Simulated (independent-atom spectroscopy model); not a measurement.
Calculated by the mixture rule from the Elam, Ravel and Sieber tables (narrow beam). Densities come from database cells, mostly DFT-relaxed, and some compounds are hypothetical. Photon energy 40 keV.

Question: Which material comes closest to a target of 0.61 for narrow-beam half-value layer (mm)?
A. Ca₅Mn₄O₉ (4.042 g/cm³)
B. TiMoC₂ (6.779 g/cm³)
C. Bi₂S₃ (6.603 g/cm³)
D. Co₆OF₁₁ (4.484 g/cm³)

Answer: D. The values are Bi₂S₃ 0.0851; TiMoC₂ 0.127; Co₆OF₁₁ 0.608; Ca₅Mn₄O₉ 0.879.
